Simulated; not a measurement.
Given:

RbGdO2:
```
CELL_PARAMETERS angstrom
      1.77085     1.02240     6.52296
     -1.77085     1.02240     6.52296
      0.00000    -2.04480     6.52296
ATOMIC_POSITIONS crystal
  Gd 0.50000 0.50000 0.50000
  O  0.22606 0.22606 0.22606
  O  0.77394 0.77394 0.77394
  Rb 0.00000 0.00000 0.00000
```
The run is spin-polarised, in the one order tried: ferromagnetic.

This is the r²SCAN-relaxed structure.

Q: All from r²SCAN in a plane-wave PAW code, unless another level is named. Estimate the Bader charges.

A: Gd +2.08, O -1.44, Rb +0.80 e.

Space group R-3m. The workflow started from an entry of the Crystallography Open Database (COD). Whether it is the stable phase at ambient conditions was not checked. The r²SCAN relaxation kept the symmetry of its start; its stability against distortions is not shown here. Magnetic state: ferromagnetic, the only order run, not a proven ground state. The cell computed holds one magnetic atom, so no antiferromagnetic order was within reach. The 4f shell is in the valence, and the state reached may lie above the lowest one. Other orbital occupations within this spin state were not tried. No Hubbard U is applied. Scalar-relativistic: spin–orbit coupling is off unless named, which matters more the heavier the elements.

Potentials: the later of the program's two PAW sets.
